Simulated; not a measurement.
Bi2Te3:
```yaml
crystal:
  lattice:
    - [2.19348, 1.26641, 10.09366]
    - [-2.19348, 1.26641, 10.09366]
    - [0.00000, -2.53281, 10.09366]
  atoms:
    - { symbol: Bi, position: [0.59984, 0.59984, 0.59984] }
    - { symbol: Bi, position: [0.40016, 0.40016, 0.40016] }
    - { symbol: Te, position: [0.79071, 0.79071, 0.79071] }
    - { symbol: Te, position: [0.20929, 0.20929, 0.20929] }
    - { symbol: Te, position: [0.00000, 0.00000, 0.00000] }
```

Relaxed with PBE+D3(BJ). Special points in fractions of this cell's reciprocal vectors: Γ (0.000, 0.000, 0.000); T (0.500, 0.500, 0.500); H2 (0.823, 0.177, 0.500); H0 (0.500, -0.177, 0.177); L (0.500, 0.000, 0.000); S0 (0.339, -0.339, 0.000); S2 (0.661, 0.000, 0.339); F (0.500, 0.000, 0.500).

List the band energies nearest the valence-band maximum at these points for plane-wave PAW PBE+D3(BJ).

In eV from the valence-band maximum; about four levels below and three above (degenerate sets whole), none deeper than 8.9 eV; points with the same levels are listed once.

| k | below | above |
|---|---|---|
| Γ | -1.75 -1.75 -0.90 -0.90 0.00 | 0.26 0.62 0.62 |
| T | -1.45 -1.45 -1.20 -1.20 -0.44 | 0.83 1.13 1.13 |
| H2 | -2.56 -1.97 -0.96 -0.76 | 1.23 1.46 2.56 |
| L | -2.96 -2.43 -0.93 -0.50 | 0.57 1.05 2.78 |
| S0 | -2.99 -1.62 -1.39 -0.63 | 1.10 2.03 2.08 |
| F | -2.02 -1.82 -1.59 -0.93 | 0.88 1.53 2.08 |

Space group R-3m. The cell was relaxed with PBE+D3(BJ) under the symmetry of its start; of distortions, only those at the zone centre were tested. Scalar-relativistic: spin–orbit coupling is off unless named, which matters more the heavier the elements.

Potentials: the later of the program's two PAW sets.
